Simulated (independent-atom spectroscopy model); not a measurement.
Model calculation of the specular X-ray reflectivity by Parratt recursion with Névot-Croce roughness and Henke factors; no beam divergence or background; θ is the grazing angle of incidence, not 2θ. Photon energy 17479.3 eV (λ = 0.7093 Å).

Problem. A film of SnO₂ lies on Si (density 2.33 g/cm³, roughness 0.29 nm). What thickness, density and surface roughness give this curve?

(θ (°), log₁₀ R): (0.080, -0.01), (0.110, -0.02), (0.140, -0.07), (0.170, -0.44), (0.200, -2.03), (0.230, -1.32), (0.260, -1.81), (0.290, -3.04), (0.320, -2.18), (0.350, -2.29), (0.380, -3.21), (0.410, -3.22), (0.440, -2.78), (0.470, -3.06), (0.500, -4.44), (0.530, -3.59), (0.560, -3.32), (0.590, -3.70), (0.620, -6.14), (0.650, -4.00), (0.680, -3.81), (0.710, -4.25), (0.740, -6.21), (0.770, -4.39), (0.800, -4.25), (0.830, -4.73), (0.860, -5.79), (0.890, -4.76), (0.920, -4.67), (0.950, -5.14), (0.980, -5.77), (1.010, -5.12), (1.040, -5.06), (1.070, -5.48), (1.100, -5.86), (1.130, -5.45), (1.160, -5.43), (1.190, -5.78), (1.220, -6.01), (1.250, -5.77), (1.280, -5.77), (1.310, -6.04), (1.340, -6.20), (1.370, -6.06), (1.400, -6.09), (1.430, -6.30), (1.460, -6.41), (1.490, -6.35), (1.520, -6.39), (1.550, -6.55)

Solution. The curve was made with thickness 16.9 nm, density 6.24 g/cm³ and roughness 0.6 nm. In a fit the fringe spacing fixes the thickness, the fringe contrast, and the critical angle where the film's is the higher one, the density, and the decay at high angle the roughness. Three successive clear minima on this grid, from 1.22° to 1.46°, give λ/(2Δsin θ) ≈ 17 nm without a refraction correction.
